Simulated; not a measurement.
# Al2BP, before and after

Recipe of this trial structure of Al2BP: two kinds of sheet stacked in turn (P3m1, No. 156) (elements of the layers in order: AlP (buckled-honeycomb type), AlB (AlSi type)).

start:

Space group P3m1 (No. 156). a = 3.845 Å, b = 3.845 Å, c = 8.105 Å, α = 90.00°, β = 90.00°, γ = 120.00°
```
atom  site  symmetry       x       y       z
  Al    1c       3m.  0.6667  0.3333  0.0000
  Al    1b       3m.  0.3333  0.6667  0.5336
   B    1a       3m.  0.0000  0.0000  0.5336
   P    1a       3m.  0.0000  0.0000  0.0737
```

Method: DFT PBE+D3(BJ), scalar-relativistic, plane waves, PAW. Cutoff 420 eV, Gaussian smearing, Γ-centred meshes. Cell and atoms relax first on a coarse mesh and then on a finer one. In between, the cell is made exact in the group found at 0.06 Å. In metals the finer mesh still leaves noise of several meV/atom or more. The steps can't lower the symmetry of their start. No spin polarisation.

end:

Space group P3m1 (No. 156). a = 3.548 Å, b = 3.548 Å, c = 4.928 Å, α = 90.00°, β = 90.00°, γ = 120.00°
| atom | site | symmetry | x | y | z |
| --- | --- | --- | --- | --- | --- |
| Al | 1c | 3m. | 0.6667 | 0.3333 | 0.8669 |
| Al | 1b | 3m. | 0.3333 | 0.6667 | 0.4785 |
| B | 1a | 3m. | 0.0000 | 0.0000 | 0.6160 |
| P | 1a | 3m. | 0.0000 | 0.0000 | 0.1796 |

The symmetry stays P3m1 (No. 156). The volume per atom shrinks by 48.2 %, from 25.9 to 13.4 Å³. The shortest distance goes from 2.22 Å (Al–B) to 2.15 Å (B–P). The ratio c/a of the conventional cell changes by a factor of 0.66. The energy falls by about 0.73 eV/atom (the start's value is from the coarse mesh). The end is written in a standard setting, so origin, axes and order of atoms can differ from the start's.

```yaml
Volume_per_atom: 13.43 Å³
Density: 2.96 g/cm³
Energy_over_the_elements: +0.09 eV/atom
Gap_on_the_18×18×10_mesh_of_the_4-atom_cell: 0 eV (a metal)
```

Formation energies are uncorrected and refer to the elements' standard structures at the same level. The references include black phosphorus. The separate elements lie lower, so it is unstable against them.

The last run used Gaussian smearing of 0.10 eV. Symmetry constrained the relaxation, so the result can be a saddle point. In all, the 4 runs took 7.5 min on 1 thread of Intel(R) Xeon(R) Processor @ 2.50GHz (Skylake/Cascade Lake) (shared host).
